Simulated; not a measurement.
## Sb$_{3}$Au: what symmetry allows forces and stress to be

```
CELL_PARAMETERS angstrom
-2.98406 2.98406 2.93846
2.98406 -2.98406 2.93846
2.98406 2.98406 -2.93846
ATOMIC_POSITIONS crystal
Sb 0.00752 0.50752 0.50000
Sb 0.50752 0.00752 0.50000
Sb 0.45925 0.45925 0.00000
Au 0.02571 0.02571 0.00000
```

Level of theory: DFT PBEsol, scalar-relativistic, plane waves, PAW.

Cutoff 420 eV; k points 10×10×10 on the computed 4-atom cell (Γ-centred); Gaussian smearing, width 0.10 eV; no spin polarisation.

This distorted cell has space group I4mm, with 8 operations.

Task: Without a calculation: in which directions can each atom feel a force?

Result: A force must be left unchanged by every operation that keeps its atom in place, so it lies in the space that those operations leave fixed. Atoms that the group maps onto each other feel forces of one size.
| atom | site symmetry | operations at the site | equivalent to atom | allowed force (Cartesian) |
| --- | --- | --- | --- | --- |
| Sb1 | 2mm. | 4 | 1 | along (0.00, 0.00, 1.00) |
| Sb2 | 2mm. | 4 | 1 | along (0.00, 0.00, 1.00) |
| Sb3 | 4mm | 8 | 3 | along (0.00, 0.00, 1.00) |
| Au4 | 4mm | 8 | 4 | along (0.00, 0.00, 1.00) |

That leaves 3 independent force components of 12, tied by 1 condition that the forces sum to zero, so 2 remain. A relaxation in this cell that keeps the symmetry moves the atoms in these directions alone.

Task: And the stress tensor?

Result: It must be invariant under the point group, which leaves 2 independent components: yz, xz, xy vanish; xx = yy.

Task: Do the computed values obey this?

Result: Yes. Forces (eV/Å):
```
Sb1  0.000  0.000 -0.016
Sb2  0.000  0.000 -0.016
Sb3  0.000  0.000  1.660
Au4  0.000  0.000 -1.629
```

Stress (GPa, compression positive, xx yy zz yz xz xy): -2.95 -2.95 4.97 0.00 0.00 0.00. The program imposes the same operations on density, forces and stress, so this confirms the analysis and is no independent test of the calculation.

Spin–orbit coupling is left out, which can shift energies with elements as heavy as these.

Run time: the PBEsol single point behind this (4 atoms in its input) took 28 s on one thread (processor not recorded). The command was `dft run input.yaml --threads 1 --pin off --max-ram 1331MiB --backend cpu --events-out ev --progress --plain --runs-dir out`. The program was a development build.
